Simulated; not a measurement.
ZrO2 (P4_2/nmc), relaxed with HSE06 (plane waves, PAW): a = b = 3.5884 Å, c = 5.2001 Å, α = β = γ = 90.00°.

gap (eV): 5.74
B₀ by P(V) fit (GPa): 177

Question: The same phase is relaxed and computed with PBEsol in the same code. What are the cell and these values now?

Answer: a = 3.584 Å, b = 3.584 Å, c = 5.177 Å, α = 90.00°, β = 90.00°, γ = 90.00°.

- gap (eV): 4.00
- B₀ by P(V) fit (GPa): 181

Not the usual ambient phase: ZrO2, P4_2/nmc (Zr on 2a, O on 4d). All cells were relaxed under the symmetry of their starts (and spin orders); stability against distortions was not tested throughout. Rows with no word on spin ran without spin polarisation. Spin–orbit coupling is left out wherever it is not named.

Potentials: the later of the program's two PAW sets.

The program is a plane-wave DFT code.
